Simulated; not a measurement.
Data:

CdGa2Te4:
```
CELL_PARAMETERS angstrom
     -3.11080     3.11080     5.93735
      3.11080    -3.11080     5.93735
      3.11080     3.11080    -5.93735
ATOMIC_POSITIONS crystal
  Cd 0.00000 0.00000 0.00000
  Ga 0.25000 0.75000 0.50000
  Ga 0.50000 0.50000 0.00000
  Te 0.11802 0.58936 0.98198
  Te 0.41064 0.39263 0.52866
  Te 0.60737 0.13603 0.01802
  Te 0.86397 0.88198 0.47134
```

This is the r²SCAN-relaxed structure.

### Question
All from the unnamed program at the r²SCAN level (PAW), unless another level is named. Estimate the formation energy from the elements (no fitted shifts).

### Answer
-0.47 eV/atom.

### Question
Give the band gap.

### Answer
1.60 eV (direct).

### Question
Predict the valence-band maximum.

### Answer
at Γ.

Space group I-4. The workflow started from a Materials Project entry (that database holds measured and hypothetical structures alike); the Crystallography Open Database files this formula in space group No. 82, but the cells were not matched. Its standing as an ambient phase is unchecked. The cell was relaxed with r²SCAN under the symmetry of its start; its stability against distortions is not shown here. The references are the lowest solids computed at this level, not always the standard phases. Scalar-relativistic: spin–orbit coupling is off unless named, which matters more the heavier the elements.

Potentials: the earlier of the program's two PAW sets.
